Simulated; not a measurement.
Li$_{2}$Te:
```cif
data_Li2Te
_chemical_formula_sum 'Li2 Te1'
_space_group_name_H-M_alt 'P 1'
_space_group_IT_number 1
_cell_length_a 4.55682
_cell_length_b 4.55682
_cell_length_c 4.55682
_cell_angle_alpha 60.000
_cell_angle_beta 60.000
_cell_angle_gamma 60.000
loop_
_space_group_symop_operation_xyz
  'x, y, z'
loop_
_atom_site_label
_atom_site_type_symbol
_atom_site_fract_x
_atom_site_fract_y
_atom_site_fract_z
_atom_site_occupancy
Li1 Li 0.25000 0.25000 0.25000 1
Li2 Li 0.75000 0.75000 0.75000 1
Te1 Te 0.00000 0.00000 0.00000 1
```

Relaxed with PBEsol.

Decompose the optical modes at the zone centre into irreducible representations, and say which are infrared and Raman allowed.

Point group m-3m: Γ_opt = T1u + T2g. Infrared: T1u. Raman: T2g.

Assign frequencies (DFPT, PBEsol in a plane-wave PAW code; without the LO–TO term).

T1u 259, T2g 305 cm⁻¹.

Space group Fm-3m (anti-fluorite). Symmetry was held in the PBEsol relaxation; of distortions, only those at the zone centre were tested. Spin–orbit coupling is left out wherever it is not named.

Potentials: the later of the program's two PAW sets.
